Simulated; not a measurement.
## How fast do states decay in the gap?

The current through a thin insulator falls as exp(−2kd), with k the slowest decay constant of states in the gap.

The reference row is α-quartz SiO2. The Fermi level is put at mid-gap. Of the planes computed for each crystal, the one with the slowest decay is listed. Wanted: the thickness for 6 decades of attenuation, and how many decades a 1.0 nm film gains over the reference.

**Data**

Levels of theory (unnamed code with an older set of its potentials): plane, in the cell as filed, gap, decay constant k, slowest state: r²SCAN, complex band structure, on cells taken as filed or relaxed beforehand.

The figures follow from the printed values by these rules: decades per nm = 2k × 10 Å/ln 10 = 8.686 k; thickness = 6/(decades per nm); extra decades of a 1.0 nm film = 1.0 × (row − reference).

```csv
crystal,"plane, in the cell as filed",gap on the mesh (eV),k at mid-gap (1/Å),planes computed,slowest state,decades per nm,thickness (nm),decades beyond the reference
"Ba3In2O5Cl2 (I4/mmm, tI24)",(001),1.95,0.270,1,at Γ,2.345,2.56,−2.0
"KB3H3 (Fm-3m, cF56)",(110),5.33,0.476,3,at Γ,4.135,1.45,−0.2
"CsPH2O4 (P2₁, mP16)",(001),6.07,0.491,1,at Γ,4.265,1.41,0.0
"α-quartz SiO2, reference",(111),6.61,0.496,2,at Γ,4.308,1.39,0.0
```

Not checked to be the ambient phase: Ba3In2O5Cl2 (I4/mmm, tI24); KB3H3 (Fm-3m, cF56); CsPH2O4 (P2₁, mP16). Cells under pressure at the level used (negative: too large): Ba3In2O5Cl2 (I4/mmm, tI24) −3 GPa. Spin–orbit coupling is left out unless named; no shift is given for Ba3In2O5Cl2 (I4/mmm, tI24), CsPH2O4 (P2₁, mP16).

**Worked example**

Arithmetic for CsPH2O4 (P2₁, mP16):

decades per nm: 8.686 × 0.491 = 4.265; thickness: 6/4.265 = 1.41 nm; decades beyond the reference: 1.0 × (4.265 − 4.308) = 0.0.

**Result**

In order of decades per nm, highest first: α-quartz SiO2 (4.308 ± 0.26) ≈ CsPH2O4 (P2₁, mP16) (4.265 ± 0.26) ≈ KB3H3 (Fm-3m, cF56) (4.135 ± 0.25), Ba3In2O5Cl2 (I4/mmm, tI24) (2.345 ± 0.14). The ± follows from allowances picked for this note (decay constant k 6 %), carried to first order and added in quadrature; ≈ joins neighbours closer than their two ± added in quadrature. On this figure 0 of 3 candidates do clearly better than the reference.

**Caveats**

The gaps are the functional's own, as a rule smaller than measured ones, and k shrinks with them; planes not computed could decay more slowly; interface matching and symmetry filtering by the electrodes are not included. Where several phases of a formula are at hand, those over 0.1 eV/atom above the lowest were not drawn (by r²SCAN where it compared them, else by the largest value; a layered or molecular lowest phase counts only with a dispersion term); other phases could lie lower still. Crystals of Pb, Bi, Tl or Hg, those whose gap spin–orbit coupling moves by over 0.3 eV, and those of Te, I or Sb with no such test at hand were not drawn. Rows are perfect crystals in the structures named, stable or not; films, defects and interfaces will differ. Rows were sampled with a lean to familiar crystals, related or not, whatever their agreement with measurement; tables with many equal figures were not kept. Limits of the draw: gap over 1 eV, no layered crystals, primitive or conventional cells alone; no unfamiliar magnets, and cubic perovskites only if shown or known to be stable. As a rule kept out of such tables: 4f compounds, open-shell compounds run without a Hubbard term, cells found unstable in the tests at hand, cells close to a higher symmetry, and runs set to a pressure or over 12 % in volume from the crystal's fullest run.
